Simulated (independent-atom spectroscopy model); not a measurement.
## Yb₃SnO: ion backscattering

Material: Yb₃SnO, density 9.594 g/cm³ (from a cell in the Crystallography Open Database). Calculated for a thin film: kinematic factor at the mean atomic weight, Rutherford cross section in the laboratory frame with L'Ecuyer screening, area = atoms × cross section. Energy loss, isotope splitting and nuclear resonances are left out, resolution is ideal, and atoms about as light as the ion give no peak.

Conditions: 2.3 MeV ⁴He ions, scattering angle 170°.

```
energy (keV)  assignment  relative intensity  kinematic factor  cross section (b/sr)
         834           O                0.39            0.3625                0.0560
        2012          Sn                17.1            0.8747                  2.46
        2098          Yb               100.0            0.9123                  4.81
```

Q: How do the shares of the listed intensity compare with the atomic fractions?

A: Yb: 85.1 % of the intensity, 60.0 % of the atoms; Sn: 14.5 % of the intensity, 20.0 % of the atoms; O: 0.3 % of the intensity, 20.0 % of the atoms. The Rutherford cross section grows roughly as Z².
